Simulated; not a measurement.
LaRh: all-electron results

```
La Rh
1.0
     1.98259   -5.74227    0.00000
     1.98259    5.74227    0.00000
     0.00000    0.00000    4.14756
La Rh
2 2
Direct
  0.86136 0.13864 0.75000
  0.13864 0.86136 0.25000
  0.58840 0.41160 0.75000
  0.41160 0.58840 0.25000
```

Atom numbers follow the list: La1, La2, Rh3, Rh4.

Structure from Materials Project entry mp-1002107 (possibly hypothetical), not relaxed further.

No spin–orbit coupling, which matters for the heavy atoms here.

Levels of theory: DFT, r2SCAN, all-electron LAPW, scalar-relativistic; DFT, r2SCAN, PAW with the program's default frozen-core files, scalar-relativistic.

For LAPW: a Γ-centred 9×9×8 k mesh, Fermi–Dirac smearing of 0.05 eV, basis error target 1 meV/atom, no spin polarisation. PAW takes a cutoff of 500 eV at this cell (files made with PBE, cores remade for this functional). The runs share mesh, smearing and spin set-up. Values come from LAPW unless marked.

```json
{
  "Stress xx, yy, zz (compression positive)": "0.18, -0.02, -0.18 GPa",
  "Band gap": "none at this level of theory (metallic, semimetallic, or a small gap that the functional closes)",
  "Bader charges (from the PAW run)": "La1 +1.29, Rh3 -1.29 e",
  "Largest force": "0.026 eV/Å on La1",
  "Pressure at this cell": "-0.01 GPa",
  "Volume per atom": "159.3 bohr³"
}
```

Problem. Give the computed value. Löwdin charges (with 0.11 e of the cell spilling out of the atomic basis, so their sizes and signs hang on that basis).

Solution. La1 0.18, Rh3 -0.12 e.

Problem. Density of states at the Fermi level (0.2 eV bin): what does the calculation give?

Solution. 0.73 states/eV per cell.

Timing: of two timed runs behind this (inputs of 4 atoms), the shorter took 1.9 min of wall time and the longer 5.7 min, on one thread (processor not recorded). The program was a development build.
